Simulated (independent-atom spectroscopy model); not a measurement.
**X-ray reflectivity of Ru / GaAs**

Model calculation of the specular X-ray reflectivity by Parratt recursion with Névot-Croce roughness and Henke factors; no beam divergence or background; θ is the grazing angle of incidence, not 2θ. Photon energy 8047.8 eV; layers from the top.

```tsv
layer	density (g/cm³)	thickness (nm)	roughness of its top (nm)
Ru	11.42	3.11	0.68
GaAs	5.32	substrate	0.18
```

(θ (°), log₁₀ R): (0.100, -0.02), (0.150, -0.03), (0.200, -0.04), (0.250, -0.05), (0.300, -0.10), (0.350, -0.45), (0.400, -0.65), (0.450, -0.81), (0.500, -0.95), (0.550, -1.09), (0.600, -1.23), (0.650, -1.36), (0.700, -1.49), (0.750, -1.63), (0.800, -1.77), (0.850, -1.91), (0.900, -2.05), (0.950, -2.21), (1.000, -2.37), (1.050, -2.54), (1.100, -2.72), (1.150, -2.92), (1.200, -3.14), (1.250, -3.38), (1.300, -3.65), (1.350, -3.98), (1.400, -4.36), (1.450, -4.77), (1.500, -4.92), (1.550, -4.72), (1.600, -4.50), (1.650, -4.35), (1.700, -4.25), (1.750, -4.18), (1.800, -4.15), (1.850, -4.13), (1.900, -4.14), (1.950, -4.16), (2.000, -4.19), (2.050, -4.23)

The reflectivity stays below one half from 0.35° on. Away from its ends the grid shows 1 minimum deeper than 0.02 in log₁₀ R, and log₁₀ R is -4.2 at 2.05°.
